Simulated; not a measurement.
Input:

Input:
```yaml
crystal:
  lattice:
    - [0.0, 2.1674690411, 2.1674690411]
    - [2.1674690411, 0.0, 2.1674690411]
    - [2.1674690411, 2.1674690411, 0.0]
  atoms:
    - { symbol: N, position: [0.0, 0.0, 0.0] }
    - { symbol: Mo, position: [0.5, 0.5, 0.5] }
kpoints:
  mp_grid: { grid: [12, 12, 12] }
  band_path:
    path:
      - [[0.0, 0.0, 0.0], [0.5, 0.0, 0.5], [0.625, 0.25, 0.625]]  # Γ-X-U
      - [[0.375, 0.375, 0.75], [0.0, 0.0, 0.0], [0.5, 0.5, 0.5], [0.5, 0.25, 0.75], [0.5, 0.0, 0.5]]  # K-Γ-L-W-X
    npoints: 12
basis: { xc_grid: 2 }
hamiltonian:
  xc: pbe
  pseudopotentials: { kind: paw }
magnetization: { noncollinear: true, spin_orbit: true }
scf:
  n_extra_bands: 13
  convergence: { dr2_threshold: 0.0000000001 }
  occupations: { method: gaussian, width: 0.05 }
output: { eigenvalues: true }
```

Output (shortened):

```
Pseudopotential: N, paw_fr, valence charge 5
Pseudopotential: Mo, paw_fr, valence charge 14
Functional definition: PBE
non-collinear run that drives no moment, with spin-orbit …
Crystal: 2 atoms, lattice volume = 20.365 Å³
Basis set: ecut = 420 eV, 411 PW (Γ), exchange–correlation on 48×48×48 points (8 copies of the dense FFT grid, shifted against one another)
Bands: 32, of which v1, the nominal top of the filled ones, is band 19 counted from 1 (18 counted from 0)
Symmetry: 48 space group operations + 48 with time reversal
k-points: 72 of 1728
Projection manifold: j_resolved (fully-relativistic pseudo-atomic orbitals)
SCF iter   1: F=—  HF=-5342.649647 eV  |F-HF|=—  |Δ(HF+E_count)|=         —  Δρ=1.52e-1  dr2=6.04e0  dr2_m=0.00e0 (ungated)  ethr=3.10e-3  |M|=0.00e0 ∫|m|=0.00e0 μB  |m|>n=0.0e0 m-floor=0.0e0 τ_xc=0.0e0  β_m=0.30  ⟨swp⟩=6.6  Hψ=5684  notcnv=0  defer=66
preconditioner: auto → none
SCF iter   2: F=—  HF=-5341.530076 eV  |F-HF|=—  |Δ(HF+E_count)|=    1.12e0  Δρ=7.51e-2  dr2=1.44e0  dr2_m=0.00e0 (ungated)  ethr=3.10e-3  |M|=0.00e0 ∫|m|=0.00e0 μB  |m|>n=0.0e0 m-floor=0.0e0 τ_xc=0.0e0  β_m=0.43  ⟨swp⟩=2.5  Hψ=2045  notcnv=0  defer=398
SCF iter   3: F=—  HF=-5341.211951 eV  |F-HF|=—  |Δ(HF+E_count)|=   3.18e-1  Δρ=2.58e-2  dr2=5.39e-2  dr2_m=0.00e0 (ungated)  ethr=3.10e-3  |M|=0.00e0 ∫|m|=0.00e0 μB  |m|>n=0.0e0 m-floor=0.0e0 τ_xc=0.0e0  β_m=0.56  ⟨swp⟩=2.6  Hψ=1741  notcnv=0  defer=396
SCF iter   4: F=—  HF=-5341.206726 eV  |F-HF|=—  |Δ(HF+E_count)|=   5.23e-3  Δρ=7.97e-3  dr2=1.24e-2  dr2_m=0.00e0 (ungated)  ethr=2.83e-4  |M|=0.00e0 ∫|m|=0.00e0 μB  |m|>n=0.0e0 m-floor=0.0e0 τ_xc=0.0e0  β_m=0.59  ⟨swp⟩=2.6  Hψ=1906  notcnv=0  defer=388
SCF iter   5: F=—  HF=-5341.204384 eV  |F-HF|=—  |Δ(HF+E_count)|=   2.34e-3  Δρ=6.69e-4  dr2=2.48e-5  dr2_m=0.00e0 (ungated)  ethr=6.54e-5  |M|=0.00e0 ∫|m|=0.00e0 μB  |m|>n=0.0e0 m-floor=0.0e0 τ_xc=0.0e0  β_m=0.80  ⟨swp⟩=2.1  Hψ=1342  notcnv=0  defer=388
SCF iter   6: F=—  HF=-5341.204396 eV  |F-HF|=—  |Δ(HF+E_count)|=   1.19e-5  Δρ=2.23e-4  dr2=1.20e-5  dr2_m=0.00e0 (ungated)  ethr=1.30e-7  |M|=0.00e0 ∫|m|=0.00e0 μB  |m|>n=0.0e0 m-floor=0.0e0 τ_xc=0.0e0  β_m=0.80  ⟨swp⟩=2.5  Hψ=1656  notcnv=0  defer=388
SCF iter   7: F=—  HF=-5341.204393 eV  |F-HF|=—  |Δ(HF+E_count)|=   2.69e-6  Δρ=1.09e-5  dr2=7.35e-9  dr2_m=0.00e0 (ungated)  ethr=6.33e-8  |M|=0.00e0 ∫|m|=0.00e0 μB  |m|>n=0.0e0 m-floor=0.0e0 τ_xc=0.0e0  β_m=0.89  ⟨swp⟩=2.3  Hψ=1225  notcnv=0  defer=388
SCF iter   8: F=—  HF=-5341.204394 eV  |F-HF|=—  |Δ(HF+E_count)|=   6.04e-7  Δρ=4.84e-6  dr2=4.89e-9  dr2_m=0.00e0 (ungated)  ethr=3.87e-11  |M|=0.00e0 ∫|m|=0.00e0 μB  |m|>n=0.0e0 m-floor=0.0e0 τ_xc=0.0e0  β_m=0.82  ⟨swp⟩=2.0  Hψ=1670  notcnv=0  defer=388
SCF iter  10: F=-5341.204394 eV  HF=-5341.204394 eV  |F-HF|=0.00e0  |Δ(HF+E_count)|=  1.16e-10  Δρ=7.35e-8  dr2=1.13e-12  dr2_m=0.00e0 (ungated)  ethr=1.00e-12  |M|=0.00e0 ∫|m|=0.00e0 μB  |m|>n=0.0e0 m-floor=0.0e0 τ_xc=0.0e0  ⟨swp⟩=7.5  Hψ=4176  notcnv=0
SCF 1 converged in 10 iterations: F = -5341.204394 eV  dr2 = 1.13e-12
NSCF: frozen V_eff on 74 k-points
SCF converged after 10 iterations
Magnetization: |M| = 0.0000 μB,  M = (+0.0000, +0.0000, +0.0000) μB
Absolute magnetization: 0.0000 μB (∫|m|)
  site 0: m = (+0.0000, +0.0000, +0.0000) μB, |m| = 0.0000 μB  (R = 0.89 Å)
  site 1: m = (+0.0000, +0.0000, +0.0000) μB, |m| = 0.0000 μB  (R = 0.89 Å)
Free energy (F): -5341.204394 eV
Harris-Foulkes:  -5341.204394 eV  (|F-HF|=0.00e0)
Internal energy: -5341.199547 eV  (E = F + TS)
E sigma→0 (E₀):  -5341.201970 eV
Entropy (-TS):   -0.004846 eV (-2.423 meV/atom)
Fermi energy:    21.145039 eV
--- Per-component energies (eV) ---
  E_band       = -19.392900
  E_kinetic    = 573.865641
  E_local      = -874.583125  (includes V_loc(G=0)·N_el)
  E_nonlocal   = 188.134409
  E_hartree    = 280.898559
  E_xc         = -243.937919
  E_vxc        = -306.023790  (∫ρ·V_xc dr)
  E_paw        = -3329.291980  (= ΣΔE_a)
  E_vpaw       = -162.583278  (= ΣTr[D̂ρ^β])
  E_aug_tail   = 0.000107  (compensation charges beyond the density's cutoff)
  E_ewald      = -1936.285240
  E_smearing   = -0.004846  (= −TS)
  E_closure    =  0.000000  (closes the sum)
  Σ components = -5341.204394   (vs F -5341.204394, Δ=0.00e0)
  [band-id]    e_kinetic+e_local+e_nonlocal+2·e_hartree+e_vxc+e_vpaw+e_augmentation_tail = -19.392918   (vs E_band -19.392900, Δ=-1.75e-5)
--- Band table (eV; the first three rows and the last of 72) ---
  k-point 0: bands = ["-41.2290", "-41.2290", "-16.7550", "-16.7550", "-14.2210", "-14.2210", "-14.2210", "-14.2210", "3.1963", "3.1963", "17.7841", "17.7841", "17.8592", "17.8592", "17.8592", "17.8592", "18.3471", "18.3471", "18.3471", "18.3471", "18.4744", …
  k-point 1: bands = ["-41.2227", "-41.2227", "-16.7730", "-16.7730", "-14.2615", "-14.2615", "-14.2262", "-14.2262", "3.3393", "3.3393", "16.8787", "16.8787", "17.0584", "17.0584", "17.0602", "17.0602", "18.6380", "18.6380", "18.6541", "18.6541", "18.9923", …
  k-point 2: bands = ["-41.2054", "-41.2054", "-16.8238", "-16.8238", "-14.3684", "-14.3684", "-14.2402", "-14.2402", "3.7406", "3.7406", "15.4876", "15.4876", "15.9605", "15.9605", "15.9753", "15.9753", "19.1182", "19.1182", "19.1233", "19.1233", "19.5594", …
  k-point 71: bands = ["-41.1030", "-41.1030", "-17.0935", "-17.0935", "-14.7057", "-14.7057", "-14.5769", "-14.5769", "4.6835", "4.6835", "14.1749", "14.1749", "14.5997", "14.5997", "14.7499", "14.7499", "20.4654", "20.4654", "20.5139", "20.5139", "22.6126", …
```

Cost: around 6 core-seconds (rough) on shared cores.

Space group Fm-3m (rock salt). A made-up cell: these elements were put on the sites of a structure type; the Crystallography Open Database copy checked does not list it. COD files the formula under space group No. 186, so this cell is another polymorph or a model. Whether it is the stable phase at ambient conditions was not checked. Symmetry was held in the PBE relaxation. At this level the phase is mechanically unstable. The run is not spin-polarised.

Potentials: the later of the program's two PAW sets.

The program is a plane-wave DFT code.
